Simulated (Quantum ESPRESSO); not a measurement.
```yaml
crystal:
  lattice:
    - [4.55613, 0.00000, 0.00000]
    - [0.00000, 2.52281, 2.51349]
    - [0.00000, -2.52281, 2.51349]
  atoms:
    - { symbol: Li, position: [0.50000, 0.46007, 0.46007] }
    - { symbol: Li, position: [0.50000, 0.96007, 0.96007] }
    - { symbol: H, position: [0.10306, 0.42044, 0.92044] }
    - { symbol: H, position: [0.89694, 0.92044, 0.42044] }
    - { symbol: O, position: [0.31016, 0.45834, 0.95834] }
    - { symbol: O, position: [0.68984, 0.95834, 0.45834] }
```
The cell comes from the Materials Project (a computed structure). It is LiHO in Aem2; whether this form has been observed was not checked. Stability against distortions was not tested. Forces on the atoms reach 0.40 eV/Å at this level.

With PBE (a modified build of Quantum ESPRESSO; gradients by PAW reconstruction on its ground state; JTH PAW datasets, 30 Ha):

| quantity | PBE |
|---|---|
| Vzz O (a.u.) | 1.378 |

Cores are frozen. Against all-electron runs on small test molecules, this scheme's |Vzz| missed by −3 to +1 % on H, −2 to +6 % on O. The structure is static (0 K, no zero-point motion).

What does the LDA, on its own JTH datasets and the same geometry, give?


```tsv
quantity	LDA	LDA − PBE
Vzz O (a.u.)	1.280	-0.098
```
